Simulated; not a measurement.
An input:

Input:
```yaml
crystal:
  lattice:
    - [3.1939935981, 0.0, 0.0]
    - [-1.5969967991, 2.7660795955, 0.0]
    - [0.0, 0.0, 5.0390205873]
  atoms:
    - { symbol: Hf, position: [0.3333333333, 0.6666666667, 0.75] }
    - { symbol: Hf, position: [0.6666666667, 0.3333333333, 0.25] }
kpoints:
  mp_grid: { grid: [15, 15, 8] }
  band_path:
    path:
      - [[0.0, 0.0, 0.0], [0.5, 0.0, 0.0], [0.3333333333, 0.3333333333, 0.0], [0.0, 0.0, 0.0], [0.0, 0.0, 0.5], [0.5, 0.0, 0.5], [0.3333333333, 0.3333333333, 0.5], [0.0, 0.0, 0.5]]  # Γ-M-K-Γ-A-L-H-A
      - [[0.5, 0.0, 0.5], [0.5, 0.0, 0.0]]  # L-M
      - [[0.3333333333, 0.3333333333, 0.5], [0.3333333333, 0.3333333333, 0.0]]  # H-K
    npoints: 12
hamiltonian:
  xc: r2scan
  dispersion: d4
  pseudopotentials: { kind: paw }
scf:
  n_extra_bands: 8
  convergence: { dr2_threshold: 0.0000000001 }
  occupations: { method: gaussian, width: 0.1 }
checkpoint: { write: metal.run }
output:
  forces: true
  stress: true
  eigenvalues: true
  cutoff_correction: 700 eV
  dos:
    e_range: [-15.0, 12.0]
    de: 0.05
    nscf_kmesh: { grid: [22, 22, 12] }
    projected: { site_lists: { cell: [Hf] } }
```

**Question.** How many symmetry operations and irreducible k-points will the run report?

**Answer.** 24 operations, 135 of 1800 k-points.

**Question.** With a cutoff of 500 eV, how many plane waves at Γ?

**Answer.** 1117.

It took around 78 core-seconds (rough) on shared server cores.

Space group P6_3/mmc (hcp (Mg type)). Symmetry was held in the r²SCAN+D4 relaxation. No spin polarisation was allowed. The pairwise dispersion correction was not fitted to metals. Spin–orbit coupling is left out wherever it is not named.

Potentials: the later of the program's two PAW sets.

The program is a plane-wave DFT code.
